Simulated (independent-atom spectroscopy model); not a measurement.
Model calculation of the specular X-ray reflectivity by Parratt recursion with Névot-Croce roughness and Henke factors; no beam divergence or background; θ is the grazing angle of incidence, not 2θ. Photon energy 8047.8 eV (λ = 1.5406 Å).

Question: A film of Cu lies on Si (density 2.33 g/cm³, roughness 0.29 nm). What thickness, density and surface roughness give this curve?

| θ (°) | log₁₀ R |
| --- | --- |
| 0.1 | -0.01 |
| 0.15 | -0.01 |
| 0.2 | -0.01 |
| 0.25 | -0.02 |
| 0.3 | -0.03 |
| 0.35 | -0.05 |
| 0.4 | -0.27 |
| 0.45 | -1.20 |
| 0.5 | -0.94 |
| 0.55 | -2.11 |
| 0.6 | -1.66 |
| 0.65 | -1.56 |
| 0.7 | -2.33 |
| 0.75 | -2.54 |
| 0.8 | -2.03 |
| 0.85 | -2.29 |
| 0.9 | -3.56 |
| 0.95 | -2.69 |
| 1 | -2.47 |
| 1.05 | -2.88 |
| 1.1 | -4.11 |
| 1.15 | -2.98 |
| 1.2 | -2.86 |
| 1.25 | -3.36 |
| 1.3 | -4.33 |
| 1.35 | -3.28 |
| 1.4 | -3.20 |
| 1.45 | -3.75 |
| 1.5 | -4.59 |
| 1.55 | -3.57 |
| 1.6 | -3.51 |
| 1.65 | -4.08 |
| 1.7 | -4.89 |
| 1.75 | -3.86 |
| 1.8 | -3.79 |
| 1.85 | -4.35 |
| 1.9 | -5.24 |
| 1.95 | -4.14 |
| 2 | -4.06 |
| 2.05 | -4.59 |

Answer: The curve was made with thickness 21.5 nm, density 8.24 g/cm³ and roughness 0.39 nm. In a fit the fringe spacing fixes the thickness, the fringe contrast, and the critical angle where the film's is the higher one, the density, and the decay at high angle the roughness. Three successive clear minima on this grid, from 1.5° to 1.9°, give λ/(2Δsin θ) ≈ 22 nm without a refraction correction.
